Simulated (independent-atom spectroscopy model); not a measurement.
## Ion backscattering of VCu₃Se₂S₂

Material: VCu₃Se₂S₂, density 4.601 g/cm³ (from a DFT-relaxed cell). Simulated ion backscattering from a thin film (Rutherford cross sections with L'Ecuyer screening, mean atomic weights, no energy loss or resonances); ideal resolution, and atoms about as light as the ion give no peak.

Conditions: 0.1 MeV ¹H ions, scattering angle 120°.

```
energy (keV)  assignment  relative intensity  kinematic factor  cross section (b/sr)
        91.0           S                20.8            0.9100                  57.7
        94.2           V                21.2            0.9424                   118
        95.4          Cu               100.0            0.9536                   185
        96.2          Se                90.7            0.9625                   252
```

Task: How do the shares of the listed intensity compare with the atomic fractions?

Result: Cu: 43.0 % of the intensity, 37.5 % of the atoms; Se: 39.0 % of the intensity, 25.0 % of the atoms; V: 9.1 % of the intensity, 12.5 % of the atoms; S: 8.9 % of the intensity, 25.0 % of the atoms. The Rutherford cross section grows roughly as Z².
